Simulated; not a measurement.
BAs:
```xyz
2
Lattice="2.9029 0.0000 0.0000 0.0000 2.9029 0.0000 0.0000 0.0000 2.9029" Properties=species:S:1:pos:R:3 pbc="T T T"
B      0.0000     0.0000     0.0000
As     1.4515     1.4515     1.4515
```

Relaxed with PBEsol. Special points in fractions of this cell's reciprocal vectors: Γ (0.000, 0.000, 0.000); X (0.000, 0.500, 0.000); M (0.500, 0.500, 0.000); R (0.500, 0.500, 0.500).

Task: List the band energies nearest the Fermi level at these points for the unnamed program at the PBEsol level (PAW).

Result: In eV from the Fermi level; about four levels below and three above (degenerate sets whole), none deeper than 8.9 eV; … stands for higher levels left out; points with the same levels are listed once.

```tsv
k	below	above
Γ	-0.96 -0.96 -0.96 0.00	5.53 5.53 …
X	–	2.81 2.81 3.28 3.28
M	-7.12 -7.12 -5.58	4.15 5.26 …
R	-3.27 -3.27 -3.27 -2.51	…
```

Space group Pm-3m (CsCl type). The start of the workflow was typed in or built on a structure type; neither database checked (COD, Materials Project) lists it. It is not the phase usual at ambient conditions (space group No. 216). The cell was relaxed with PBEsol under the symmetry of its start. At this level the phase is dynamically unstable (imaginary phonons). The volume moved by 26 % from the start of the relaxation. Its formation energy is positive at this level, so the cell may be metastable or incomplete. Spin–orbit coupling is left out wherever it is not named.

Potentials: the earlier of the program's two PAW sets. The files were generated under PBE; for other functionals the program regenerates the frozen cores, and for LDA and PBEsol the local potential too.
